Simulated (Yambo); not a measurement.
Optical response of SiO2

```
SiO2
1.0
    5.04071     0.00000     0.00000
    0.00000     6.98077     0.00000
    0.00000     0.00000     5.02315
O Si
8 4
Direct
  0.65637   0.30044   0.44784
  0.34363   0.69956   0.94784
  0.84363   0.80044   0.94784
  0.15637   0.19956   0.44784
  0.51570   0.94825   0.30256
  0.48430   0.05175   0.80256
  0.98430   0.44825   0.80256
  0.01570   0.55175   0.30256
  0.04555   0.62483   0.99961
  0.95445   0.37517   0.49961
  0.45445   0.12483   0.49961
  0.54555   0.87517   0.99961
```

Yambo, RPA with local fields on PBEsol bands; 4×2×4 mesh, 135 bands, 3 Ry local-field block, 0.2 eV broadening; field along x.

```
E (eV)  Im ε  Re ε  Im ε, independent particles
------  ----  ----  ---------------------------
0.0     0.00  2.18                         0.00
0.4     0.00  2.18                         0.00
0.8     0.00  2.18                         0.00
1.1     0.00  2.19                         0.00
1.5     0.00  2.20                         0.01
1.9     0.01  2.21                         0.01
2.2     0.01  2.22                         0.01
2.6     0.01  2.23                         0.01
3.0     0.01  2.25                         0.01
3.4     0.01  2.27                         0.01
3.8     0.01  2.30                         0.02
4.1     0.02  2.33                         0.02
4.5     0.02  2.36                         0.02
4.9     0.02  2.41                         0.03
5.2     0.03  2.46                         0.03
5.6     0.04  2.52                         0.04
6.0     0.05  2.59                         0.05
6.4     0.06  2.68                         0.07
6.8     0.09  2.80                         0.10
7.1     0.15  2.97                         0.16
7.5     0.34  3.10                         0.36
7.9     0.45  3.31                         0.49
8.2     0.67  3.26                         0.71
8.6     0.89  3.65                         0.96
9.0     1.62  3.71                         1.75
9.4     2.21  3.10                         2.40
9.8     2.10  2.76                         2.39
10.1    2.41  2.45                         2.81
10.5    2.45  1.93                         2.80
10.9    1.99  1.45                         2.27
11.2    1.69  1.70                         2.16
11.6    1.86  1.63                         2.39
12.0    1.71  1.38                         2.06
12.4    1.56  1.35                         1.85
12.8    1.39  1.41                         1.61
13.1    1.44  1.44                         1.64
13.5    1.28  1.50                         1.42
13.9    1.42  1.78                         1.69
14.2    1.73  1.67                         2.12
14.6    1.90  1.42                         2.36
15.0    1.88  1.27                         2.37
15.4    1.98  0.90                         2.36
15.8    1.51  0.66                         1.75
16.1    1.46  0.99                         1.92
16.5    1.65  0.87                         2.01
16.9    1.53  0.60                         1.69
17.2    1.33  0.60                         1.56
17.6    1.31  0.66                         1.61
18.0    1.22  0.57                         1.54
18.4    1.24  0.58                         1.56
18.8    1.13  0.40                         1.32
19.1    0.97  0.48                         1.10
19.5    0.96  0.57                         1.10
19.9    0.99  0.49                         1.08
```

Structure narrower than a few tenths of an eV can come from the finite k mesh. Convergence of the RPA response with its 4×2×4 mesh was not tested. No excitonic effects at this level.

Geometry of the Materials Project entry, not relaxed at this level.

This is not the ordinary phase of the substance; no match was found in the copy of COD used, and its stability was not checked.
